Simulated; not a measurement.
A starting guess for Ge2Sb2Te5:

```yaml
crystal:
  lattice:
    - [4.31603, 0.00000, 0.00000]
    - [-2.15802, 3.73779, 0.00000]
    - [0.00000, 0.00000, 17.80693]
  atoms:
    - { symbol: Te, position: [0.00000, 0.00000, 0.98706] }
    - { symbol: Sb, position: [0.33333, 0.66667, 0.09088] }
    - { symbol: Te, position: [0.66667, 0.33333, 0.19683] }
    - { symbol: Sb, position: [0.00000, 0.00000, 0.31859] }
    - { symbol: Te, position: [0.33333, 0.66667, 0.41239] }
    - { symbol: Te, position: [0.66667, 0.33333, 0.59623] }
    - { symbol: Ge, position: [0.00000, 0.00000, 0.66759] }
    - { symbol: Te, position: [0.33333, 0.66667, 0.79638] }
    - { symbol: Ge, position: [0.66667, 0.33333, 0.87522] }
```

Problem. What pressure and largest force component does plane-wave PAW r²SCAN+D4 find here?

Solution. -1.5 GPa and 0.77 eV/Å.

Problem. Cell and atoms are relaxed under the start's symmetry. What changes?

Solution. The volume shrinks by 4.0 % and the energy changes by -21 meV/atom; space group P3m1. Structure at the end of this first relaxation, on a coarse k-mesh:
```yaml
crystal:
  lattice:
    - [4.23245, 0.00000, 0.00000]
    - [-2.11623, 3.66541, 0.00000]
    - [0.00000, 0.00000, 17.78262]
  atoms:
    - { symbol: Te, position: [0.00000, 0.00000, 0.99542] }
    - { symbol: Sb, position: [0.33333, 0.66667, 0.09365] }
    - { symbol: Te, position: [0.66667, 0.33333, 0.20441] }
    - { symbol: Sb, position: [0.00000, 0.00000, 0.31966] }
    - { symbol: Te, position: [0.33333, 0.66667, 0.41571] }
    - { symbol: Te, position: [0.66667, 0.33333, 0.58614] }
    - { symbol: Ge, position: [0.00000, 0.00000, 0.66423] }
    - { symbol: Te, position: [0.33333, 0.66667, 0.79129] }
    - { symbol: Ge, position: [0.66667, 0.33333, 0.87068] }
```

The start of the workflow was typed in or built on a structure type; neither database checked (COD, Materials Project) lists it. It is not the phase usual at ambient conditions (space group No. 164). The r²SCAN+D4 relaxation kept the symmetry of its start; its stability against distortions is not shown here. Spin–orbit coupling is left out wherever it is not named.

Potentials: the earlier of the program's two PAW sets. The files were generated under PBE; for other functionals the program regenerates the frozen cores, and for LDA and PBEsol the local potential too.
